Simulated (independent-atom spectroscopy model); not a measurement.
**Electron backscattering and penetration of Ti₂Sb**

Material: Ti₂Sb, density 6.379 g/cm³ (from a DFT-relaxed cell). Monte Carlo simulation with 6000 electron tracks, free-atom Dirac elastic cross sections and the Joy-Luo stopping power; no straggling, secondaries or channelling.

Beam tilt 45° from the normal.

| beam (keV) | backscatter coefficient | mean exit energy / beam energy | depth holding 99 % of tracks (nm) | median deposition depth (nm) | radius holding 90 % of exits (nm) |
| --- | --- | --- | --- | --- | --- |
| 7 | 0.43 | 0.74 | 260 | 70 | 150 |
| 10 | 0.45 | 0.75 | 450 | 120 | 260 |
| 15 | 0.45 | 0.75 | 870 | 240 | 510 |

Run: 1.0 s of CPU time on 1 thread of Intel(R) Xeon(R) Processor @ 2.60GHz (shared host), peak memory 0.87 GiB.
